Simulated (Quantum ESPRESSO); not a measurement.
Field gradients of Be3N2 from a PBE PAW density (pw.x of a modified build of Quantum ESPRESSO, JTH datasets) with the all-electron reconstruction of Petrilli and co-workers. The input of pw.x:

```
&CONTROL
  calculation = 'scf'
  prefix = 'x'
  pseudo_dir = './pseudo'
  outdir = './out'
  tprnfor = .true.
/
&SYSTEM
  ibrav = 0
  nat = 5
  ntyp = 2
  ecutwfc = 50
  ecutrho = 200
  occupations = 'fixed'
  nbnd = 15
/
&ELECTRONS
  conv_thr = 1e-11
/
ATOMIC_SPECIES
Be 9.012 Be.GGA_PBE-JTH.UPF
N 14.007 N.GGA_PBE-JTH.UPF
CELL_PARAMETERS angstrom
    1.419805217646     0.819724723552     4.866217000000
   -1.419805043529     0.819725025132     4.866217000000
   -0.000000174117    -1.639449748683     4.866217000000
ATOMIC_POSITIONS crystal
Be     0.858997000000     0.858997000000     0.858997000000
Be     0.317690000000     0.317690000000     0.317690000000
Be     0.088810000000     0.088810000000     0.088810000000
N      0.204160000000     0.204160000000     0.204160000000
N      0.708437000000     0.708437000000     0.708437000000
K_POINTS automatic
9 9 9 0 0 0
```
Geometry: a computed entry of the Materials Project; it was not checked against measured cells. It is Be3N2 in R3m; whether this form has been observed was not checked. Stability against distortions was not tested.

Vzz is the sum of three terms, each taken along its main axis: the smooth valence density, the ions (nucleus and frozen core) with the augmentation charges of all other spheres, and the all-electron minus smooth density in the atom's own sphere. The split hangs on the datasets.  Cores are frozen. Against all-electron runs on small test molecules, this scheme's |Vzz| missed by under 1 % on N. Be had no test against all-electron runs.

```
site          smooth valence density  ions and other spheres  own sphere  Vzz (a.u.)
------------  ----------------------  ----------------------  ----------  ----------
Be1 (atom 1)                   0.395                  -0.284         ___         ___
Be2 (atom 2)                  -0.243                   0.202         ___         ___
Be3 (atom 3)                  -0.099                   0.079         ___         ___
N1 (atom 4)                    0.045                   0.060         ___         ___
N2 (atom 5)                    0.068                  -0.118         ___         ___
```

Task: What belongs in the gaps?

Result: 
- Be1 (atom 1), own sphere: 0.037
- Be1 (atom 1), Vzz (a.u.): 0.148
- Be2 (atom 2), own sphere: -0.016
- Be2 (atom 2), Vzz (a.u.): -0.057
- Be3 (atom 3), own sphere: -0.008
- Be3 (atom 3), Vzz (a.u.): -0.027
- N1 (atom 4), own sphere: 0.131
- N1 (atom 4), Vzz (a.u.): 0.236
- N2 (atom 5), own sphere: -0.059
- N2 (atom 5), Vzz (a.u.): -0.109
